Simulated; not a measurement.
BN:
```
BN
1.0
    2.48824     0.00000     0.00000
   -1.24412     2.15488     0.00000
    0.00000     0.00000    13.64321
B N
4 4
Cartesian
  0.00000   1.43658   1.62025
  1.24412   0.71829   8.44185
  1.24412   0.71829  12.02296
  0.00000   1.43658   5.20136
  0.00000   1.43658   8.44311
  1.24412   0.71829   1.62151
  1.24412   0.71829   5.20010
  0.00000   1.43658  12.02170
```

Cartesian axes are those of the cell as given.

Problem. Give the high-frequency dielectric tensor and the Born effective charge tensors of the independent atoms from DFPT, plane-wave PAW LDA.

Solution. 
ε∞:
```
4.74  0.00  0.00
0.00  4.74  0.00
0.00  0.00  2.56
```
Z* of atom 1 (B), rows: field, columns: displacement, in e:
```
2.70  0.00  0.00
0.00  2.70  0.00
0.00  0.00  0.68
```
Z* of atom 5 (N), rows: field, columns: displacement, in e:
```
-2.70   0.00   0.00
 0.00  -2.70   0.00
 0.00   0.00  -0.68
```

Space group P6_3/mmc. The cell is a constructed one: a structure type filled with these elements. Its sites differ from those of the usual phase in this space group: another stacking or structure type. Symmetry was held in the LDA relaxation; phonons on a q-mesh show weakly imaginary modes. The volume moved by 53 % from the start of the relaxation. A crystal of weakly bound layers computed without a dispersion correction: the cell and the soft elastic constants depend strongly on that.

Potentials: the later of the program's two PAW sets.
